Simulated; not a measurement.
HfSO:
```
CELL_PARAMETERS angstrom
      5.64594     0.00000     0.00000
      0.00000     5.64594     0.00000
      0.00000     0.00000     5.64594
ATOMIC_POSITIONS crystal
  Hf 0.68007 0.81993 0.18007
  Hf 0.81993 0.18007 0.68007
  Hf 0.18007 0.68007 0.81993
  Hf 0.31993 0.31993 0.31993
  S  0.91755 0.41755 0.08245
  S  0.58245 0.58245 0.58245
  S  0.41755 0.08245 0.91755
  S  0.08245 0.91755 0.41755
  O  0.40575 0.59425 0.09425
  O  0.09425 0.40575 0.59425
  O  0.90575 0.90575 0.90575
  O  0.59425 0.09425 0.40575
```

Relaxed with PBEsol. Special points in fractions of this cell's reciprocal vectors: Γ (0.000, 0.000, 0.000); X (0.000, 0.500, 0.000); M (0.500, 0.500, 0.000); R (0.500, 0.500, 0.500); X1 (0.500, 0.000, 0.000).

### Question
List the band energies nearest the valence-band maximum at these points for the unnamed program at the PBEsol level (PAW).

### Answer
In eV from the valence-band maximum; about four levels below and three above (degenerate sets whole), none deeper than 8.9 eV; points with the same levels are listed once.

```tsv
k	below	above
Γ	-0.67 0.00 0.00 0.00	3.65 3.65 3.68 3.68 3.68
X	-0.70 -0.70 -0.43 -0.43	3.51 3.51 3.56 3.56
M	-0.91 -0.91 -0.72 -0.72	3.35 3.35 3.40 3.40
R	-0.72 -0.72 -0.72 -0.72	2.90 2.90 2.90 2.90
```

Space group P2_13. The first step of the workflow began from a Materials Project structure, measured or hypothetical; the Crystallography Open Database copy checked does not list it. Whether it is the stable phase at ambient conditions was not checked. The cell was relaxed with PBEsol under the symmetry of its start; whether a distortion lowers the energy is not shown. The run is not spin-polarised. Scalar-relativistic: spin–orbit coupling is off unless named, which matters more the heavier the elements.

Potentials: the earlier of the program's two PAW sets. The files were generated under PBE; for other functionals the program regenerates the frozen cores, and for LDA and PBEsol the local potential too.
